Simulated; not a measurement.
Mo2CCl2:
```
CELL_PARAMETERS angstrom
      3.11041     0.00000     0.00000
     -1.55520     2.69369     0.00000
      0.00000     0.00000    38.00000
ATOMIC_POSITIONS crystal
  Cl 0.00000 0.00000 0.42081
  Mo 0.66667 0.33333 0.46962
  C  0.00000 0.00000 0.50000
  Mo 0.33333 0.66667 0.53038
  Cl 0.00000 0.00000 0.57919
```
The layer is periodic in x and y and isolated along z.

Relaxed with r²SCAN+D4. Special points in fractions of this cell's reciprocal vectors: Γ (0.000, 0.000, 0.000); M (0.500, 0.000, 0.000); K (0.333, 0.333, 0.000).

**Question.** List the band energies nearest the Fermi level at these points for r²SCAN+D4 with spin–orbit coupling (plane waves, PAW).

**Answer.** In eV from the Fermi level; about four levels below and three above (degenerate sets whole), none deeper than 8.9 eV; points with the same levels are listed once.

| k | below | above |
|---|---|---|
| Γ | -0.57 -0.57 -0.47 -0.47 | 1.27 1.27 1.29 1.29 |
| M | -3.65 -3.65 -3.50 -3.50 | 0.77 0.77 1.06 1.06 |
| K | -1.78 -1.78 -1.68 -1.68 | 0.55 0.55 0.75 0.75 0.76 0.76 |

Space group P-3m1 (M2XT2 MXene (hcp sites)-type). The layer was typed in or built on a layer type; whether it exists free-standing was not checked. The cell was relaxed with r²SCAN+D4 under the symmetry of its start; whether a distortion lowers the energy is not shown. No spin polarisation was allowed. In this run the layer is a metal: bands cross the Fermi level away from the points listed, so the table's levels don't give a band gap.

Potentials: the later of the program's two PAW sets.
